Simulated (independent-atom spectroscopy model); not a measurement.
**GdZrF₇: photoelectron survey**

Material: GdZrF₇, density 4.455 g/cm³ (from a DFT-relaxed cell). Peak areas are calculated for a homogeneous solid (computed cross sections, dipole angular factors, TPP-2M paths, tabulated binding energies of the elements, no chemical shifts). The TPP-2M gap parameter is set to 0, which shortens the paths if the solid is an insulator. Listed are full shells bound by more than 14 eV, with kinetic energy above 150 eV and area above 1 % of the strongest (a doublet is listed only if both partners pass the cuts on binding and kinetic energy, and then whole if its stronger partner passes 1 %); Auger lines and the 2s levels of N, O and F are left out, and shallow levels are bands in real solids.

Conditions: photon energy 1253.6 eV, 90° between source and analyser.

```csv
binding energy (eV),assignment,relative intensity
20.0,Gd 5p,3.9
27.1,Zr 4p3/2,3.3
28.5,Zr 4p1/2,1.7
36.0,Gd 5s,1.4
50.6,Zr 4s,1.8
142.6,Gd 4d,44.0
178.8,Zr 3d5/2,19.7
181.1,Zr 3d3/2,13.6
271.0,Gd 4p3/2,14.5
286.0,Gd 4p1/2,6.3
329.8,Zr 3p3/2,19.8
343.5,Zr 3p1/2,9.9
378.6,Gd 4s,5.5
430.3,Zr 3s,7.6
685.4,F 1s,100.0
```
